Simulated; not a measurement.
hypothetical Co (simple cubic)

```xyz
1
Lattice="2.3407 0.0000 0.0000 0.0000 2.3407 0.0000 0.0000 0.0000 2.3407" Properties=species:S:1:pos:R:3 pbc="T T T"
Co     0.0000     0.0000     0.0000
```

Two coordinates are scanned: the volume, and the ratio of the stretch along z (the conventional c axis) to the stretch across it. Atoms keep their fractional coordinates.

Computed with PBE (plane waves to 420 eV, PAW, scalar-relativistic). k mesh 20×20×20 (Γ-centred), Fermi-Dirac smearing 0.05 eV. Compression counts positive. With partly filled bands, the response to shear is sensitive to the k mesh, so small differences along c/a are uncertain. Co was placed on the given prototype; in this space group it isn't among the measured cells at hand, so it is a hypothetical phase, unless it forms under other conditions; the measured ambient cells at hand have space group No. 194 or 225. Co was relaxed with its symmetry unable to fall. Relaxed Co ends ferromagnetic. Other magnetic orders were not checked, so this need not be the ground state.

Q: What P (GPa) does the calculation give at all points of the grid V/V₀ = 0.960, 0.980, 1.000, 1.020, 1.040 by (c/a)/(c/a)₀ = 0.880, 0.940, 1.000, 1.060, 1.120?

A: P (GPa), with V/V₀ across and (c/a)/(c/a)₀ down:

```tsv
(c/a)/(c/a)₀ \ V/V₀	0.960	0.980	1.000	1.020	1.040
0.880	9.5	6.0	2.9	0.1	-2.3
0.940	6.3	3.1	0.3	-2.3	-4.7
1.000	5.8	2.9	0.0	-2.8	-5.3
1.060	6.3	3.2	0.3	-2.4	-4.8
1.120	8.6	5.2	2.1	-0.7	-3.3
```

(A scan under strain: stresses follow from slopes of the energy per volume, elastic moduli from its curvatures.)
